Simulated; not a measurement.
Input:

Input:
```yaml
crystal:
  lattice:
    - [0.0, 3.5204797346, 3.5204797346]
    - [3.5204797346, 0.0, 3.5204797346]
    - [3.5204797346, 3.5204797346, 0.0]
  atoms:
    - { symbol: Sr, position: [0.0, 0.0, 0.0] }
    - { symbol: Cl, position: [0.25, 0.25, 0.25] }
    - { symbol: Cl, position: [0.75, 0.75, 0.75] }
kpoints:
  mp_grid: { grid: [7, 7, 7] }
  band_path:
    path:
      - [[0.0, 0.0, 0.0], [0.5, 0.0, 0.5], [0.625, 0.25, 0.625]]  # Γ-X-U
      - [[0.375, 0.375, 0.75], [0.0, 0.0, 0.0], [0.5, 0.5, 0.5], [0.5, 0.25, 0.75], [0.5, 0.0, 0.5]]  # K-Γ-L-W-X
      - [VBM, CBM]
    npoints: 18
basis: { xc_grid: 2 }
hamiltonian:
  xc: pbe
  pseudopotentials: { kind: paw }
scf:
  n_extra_bands: 8
  convergence: { dr2_threshold: 0.0000000001 }
  occupations: { method: fixed }
checkpoint: { write: static.run }
output:
  forces: true
  stress: true
  eigenvalues: true
  cutoff_correction: 700 eV
  dos:
    e_range: [-15.0, 12.0]
    de: 0.05
    nscf_kmesh: { grid: [10, 10, 10] }
    projected: { site_lists: { cell: [Cl, Sr] } }
```

Output (shortened):

```
Pseudopotential: Sr, paw, valence charge 10
Pseudopotential: Cl, paw, valence charge 7
Functional definition: PBE
Crystal: 3 atoms, lattice volume = 87.264 Å³
Basis set: ecut = 420 eV, 1687 PW (Γ), exchange–correlation on 72×72×72 points (8 copies of the dense FFT grid, shifted against one another)
Bands: 20, of which v1, the nominal top of the filled ones, is band 12 counted from 1 (11 counted from 0)
Symmetry: 48 space group operations
Space group: Fm-3m (ITA 225), of the structure as read, at distance tolerance 4.4e-5 Å
k-points: 20 of 343
SCF iter   1: F=—  HF=-5710.731060 eV  |F-HF|=—  |Δ(HF+E_count)|=         —  Δρ=3.26e-4  dr2=5.69e-5  ethr=1.77e-3  ⟨swp⟩=7.1  Hψ=2242  notcnv=0  defer=104
preconditioner: auto → none
SCF iter   2: F=—  HF=-5710.731926 eV  |F-HF|=—  |Δ(HF+E_count)|=   8.66e-4  Δρ=1.65e-4  dr2=8.95e-6  ethr=2.37e-7  ⟨swp⟩=3.2  Hψ=1082  notcnv=0  defer=118
SCF iter   3: F=—  HF=-5710.731960 eV  |F-HF|=—  |Δ(HF+E_count)|=   3.43e-5  Δρ=8.17e-5  dr2=1.90e-6  ethr=3.73e-8  ⟨swp⟩=2.2  Hψ=549  notcnv=0  defer=116
SCF iter   4: F=—  HF=-5710.731990 eV  |F-HF|=—  |Δ(HF+E_count)|=   3.01e-5  Δρ=2.57e-5  dr2=1.88e-7  ethr=7.91e-9  ⟨swp⟩=2.0  Hψ=612  notcnv=0  defer=85
SCF iter   5: F=—  HF=-5710.731993 eV  |F-HF|=—  |Δ(HF+E_count)|=   2.87e-6  Δρ=7.24e-6  dr2=2.50e-8  ethr=7.84e-10  ⟨swp⟩=2.0  Hψ=611  notcnv=0  defer=92
SCF iter   6: F=—  HF=-5710.731993 eV  |F-HF|=—  |Δ(HF+E_count)|=   1.59e-7  Δρ=4.70e-7  dr2=1.03e-10  ethr=1.04e-10  ⟨swp⟩=2.2  Hψ=599  notcnv=0  defer=94
SCF iter   7: F=-5710.731993 eV  HF=-5710.731993 eV  |F-HF|=4.82e-11  |Δ(HF+E_count)|=  6.78e-10  Δρ=2.10e-7  dr2=2.48e-11  ethr=1.00e-12  ⟨swp⟩=12.8  Hψ=2675  notcnv=0
SCF 1 converged in 7 iterations: F = -5710.731993 eV  dr2 = 2.48e-11
NSCF: frozen V_eff on 16 k-points
NSCF: frozen V_eff on 16 k-points
NSCF: frozen V_eff on 16 k-points
NSCF: frozen V_eff on 14 k-points
NSCF: frozen V_eff on 6 k-points
NSCF: frozen V_eff on 5 k-points
NSCF: frozen V_eff on 5 k-points
NSCF: frozen V_eff on 5 k-points
NSCF: frozen V_eff on 129 k-points
NSCF: frozen V_eff on 47 k-points
SCF converged after 7 iterations
Free energy (F): -5710.731993 eV
Harris-Foulkes:  -5710.731993 eV  (|F-HF|=4.82e-11)
Internal energy: -5710.731993 eV  (E = F + TS)
E sigma→0 (E₀):  -5710.731993 eV
Estimated correction to a cutoff of 700 eV: -0.000267 eV
Fermi energy:    2.809276 eV
--- Per-component energies (eV) ---
  E_band       = -152.984657
  E_kinetic    = 567.701507
  E_local      = -1198.651979  (includes V_loc(G=0)·N_el)
  E_nonlocal   = 258.720320
  E_hartree    = 330.660231
  E_xc         = -388.731306
  E_vxc        = -407.549360  (∫ρ·V_xc dr)
  E_paw        = -4013.334010  (= ΣΔE_a)
  E_vpaw       = -34.525886  (= ΣTr[D̂ρ^β])
  E_aug_tail   = 0.000179  (compensation charges beyond the density's cutoff)
  E_ewald      = -1267.096935
  E_smearing   =  0.000000  (= −TS)
  E_closure    =  0.000000  (closes the sum)
  Σ components = -5710.731993   (vs F -5710.731993, Δ=0.00e0)
  [band-id]    e_kinetic+e_local+e_nonlocal+2·e_hartree+e_vxc+e_vpaw+e_augmentation_tail = -152.984758   (vs E_band -152.984657, Δ=-1.01e-4)
--- Forces (eV/Å), atoms counted from 1 ---
  atom   1  Sr     0.00000000     0.00000000     0.00000000
  atom   2  Cl     0.00000000     0.00000000     0.00000000
  atom   3  Cl     0.00000000     0.00000000     0.00000000
  max |Σ_I F_I| component: 1.73e-18 eV/Å
--- Stress (GPa, compression-positive) ---
        0.003260       0.000000       0.000000
        0.000000       0.003260       0.000000
        0.000000       0.000000       0.003260
  P = ⅓ Tr σ = 0.0033 GPa (0.033 kbar)
--- Band table (eV; the first three rows and the last of 20) ---
  k-point 0: bands = ["-30.0737", "-12.0573", "-12.0573", "-12.0573", "-10.3741", "-9.5806", "0.8172", "0.8172", "0.8172", "2.5182", "2.5182", "2.5182", "8.0784", "8.9515", "8.9515", "11.7690", "11.7690", "11.7690", "12.0107", "12.0107"]
  k-point 1: bands = ["-30.0732", "-12.1136", "-12.0596", "-12.0596", "-10.2729", "-9.6210", "0.8888", "0.8888", "0.9471", "2.2899", "2.4125", "2.4125", "8.5194", "9.0996", "9.0996", "10.9131", "11.5249", "11.5249", "12.4281", "12.4281"]
  k-point 2: bands = ["-30.0720", "-12.2205", "-12.0647", "-12.0647", "-10.0835", "-9.6880", "1.0802", "1.0802", "1.2305", "1.8483", "2.1576", "2.1576", "9.3802", "9.3802", "9.3858", "10.5684", "11.3368", "11.3368", "12.1216", "13.2093"]
  k-point 19: bands = ["-30.0701", "-12.2481", "-12.2022", "-12.0836", "-9.7984", "-9.7530", "0.4820", "0.7851", "1.5055", "1.8376", "2.4826", "2.7070", "8.9991", "9.8828", "9.9731", "10.1621", "10.9007", "11.9902", "13.1617", "13.2188"]
```

Cost: very roughly 17 core-seconds on shared cores.

The cell was relaxed with PBE under the symmetry of its start; phonons on a q-mesh show no instability. Spin–orbit coupling is left out wherever it is not named.

Potentials: the later of the program's two PAW sets.

The program is a plane-wave DFT code.
